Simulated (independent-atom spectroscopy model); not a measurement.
**X-ray fluorescence of Na₂TiS₂O**

Material: Na₂TiS₂O, density 2.284 g/cm³ (from a DFT-relaxed cell). Calculated with the Sherman equation for a thick sample under monochromatic light: primary fluorescence only, ideal detector. Only a fixed set of main lines is modelled (Kα, Kβ; from Sc Lℓ, Lη, Lα, Lβ1-4,6,15, Lγ1-3; from Gd Mα and Mβ, which are rough), and Siegbahn partners within 80 eV are merged at their weighted mean. Lines under 1 keV or 0.3 % are left out.

Input settings:

```yaml
task: "xrf"
elements: ["Na", "Ti", "S", "O"]
counts: [2, 1, 2, 1]
density: 2.284   # g/cm^3
photon_energy: 40.0   # keV
incidence_angle: 60   # deg
take_off_angle: 40   # deg
```

Conditions: 40 keV photons, incidence 60°, take-off 40° from the surface.

```tsv
energy (keV)	assignment	relative intensity	depth (μm)
2.307	S Kα1,2	8.2	4.7
2.464	S Kβ1,3	0.60	5.6
4.509	Ti Kα1,2	100.0	11
4.932	Ti Kβ1,3	16.6	14
```

The depth is the 1/e sampling depth of each line in this geometry.

No peak is listed for Na, O: its lines are not excited, lie outside the range or fall under the cut.
